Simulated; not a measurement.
SiO$_{2}$:
```
CELL_PARAMETERS angstrom
      0.00000     4.38140    -2.47884
      0.00000     4.38140     2.47884
      8.25280     0.00000     0.00000
ATOMIC_POSITIONS crystal
  Si 0.33996 0.33099 0.93736
  Si 0.66901 0.66004 0.06264
  Si 0.33996 0.33099 0.56264
  Si 0.66901 0.66004 0.43736
  O  0.60366 0.39634 0.00000
  O  0.60366 0.39634 0.50000
  O  0.46436 0.96792 0.54309
  O  0.03208 0.53564 0.45691
  O  0.46436 0.96792 0.95691
  O  0.03208 0.53564 0.04309
  O  0.57511 0.73919 0.25000
  O  0.26081 0.42489 0.75000
```

Tensor components refer to the Cartesian frame of this cell.

Q: Give the high-frequency dielectric tensor and the Born effective charge tensors of the independent atoms from DFPT, the unnamed program at the LDA level (PAW).

A: 
ε∞:
```
2.23  0.00  0.00
0.00  2.23  0.00
0.00  0.00  2.22
```
Z* of atom 1 (Si), rows: field, columns: displacement, in e:
```
 3.35  -0.02  -0.28
 0.00   3.33  -0.21
 0.28   0.26   3.30
```
Z* of atom 5 (O), rows: field, columns: displacement, in e:
```
-1.22  -0.59   0.00
-0.58  -2.69   0.00
 0.00   0.00  -1.07
```
Z* of atom 7 (O), rows: field, columns: displacement, in e:
```
-1.27  -0.29  -0.51
-0.28  -1.48  -0.73
-0.51  -0.76  -2.24
```
Z* of atom 11 (O), rows: field, columns: displacement, in e:
```
-2.95   0.00   0.00
 0.00  -1.02  -0.04
 0.00   0.03  -1.06
```

Space group Ama2. The first step of the workflow began from a Materials Project structure, measured or hypothetical; the Crystallography Open Database copy checked does not list it. It is not the phase usual at ambient conditions (space group No. 92, 152, 154). The cell was relaxed with LDA under the symmetry of its start; phonons on a q-mesh show no instability.

Potentials: the later of the program's two PAW sets.
